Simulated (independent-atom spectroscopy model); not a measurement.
# X-ray reflectivity of TiN / Si

Calculated: specular X-ray reflectivity by Parratt recursion with Névot-Croce roughness and Henke factors; no beam divergence or background; θ is the grazing angle of incidence, not 2θ. Photon energy 10000 eV; layers from the top.

```
layer  density (g/cm³)  thickness (nm)  roughness of its top (nm)
  TiN             5.03            2.51                       0.53
   Si             2.33       substrate                       0.54
```

```tsv
θ (°)	log₁₀ R
0.1	-0.02
0.15	-0.03
0.2	-0.64
0.25	-1.10
0.3	-1.39
0.35	-1.60
0.4	-1.79
0.45	-1.96
0.5	-2.12
0.55	-2.27
0.6	-2.42
0.65	-2.57
0.7	-2.71
0.75	-2.86
0.8	-3.02
0.85	-3.17
0.9	-3.34
0.95	-3.51
1	-3.69
1.05	-3.87
1.1	-4.07
1.15	-4.28
1.2	-4.51
1.25	-4.74
1.3	-4.99
1.35	-5.23
1.4	-5.45
1.45	-5.59
1.5	-5.66
1.55	-5.67
1.6	-5.65
1.65	-5.65
1.7	-5.65
1.75	-5.67
1.8	-5.71
1.85	-5.76
1.9	-5.82
1.95	-5.90
2	-5.99
2.05	-6.08
2.1	-6.19
2.15	-6.31
2.2	-6.44
2.25	-6.58
2.3	-6.73
2.35	-6.90
2.4	-7.07
2.45	-7.26
2.5	-7.46
2.55	-7.67
```

The reflectivity stays below one half from 0.2° on. Away from its ends the grid shows no minima deeper than 0.02 in log₁₀ R, and log₁₀ R is -7.7 at 2.55°.
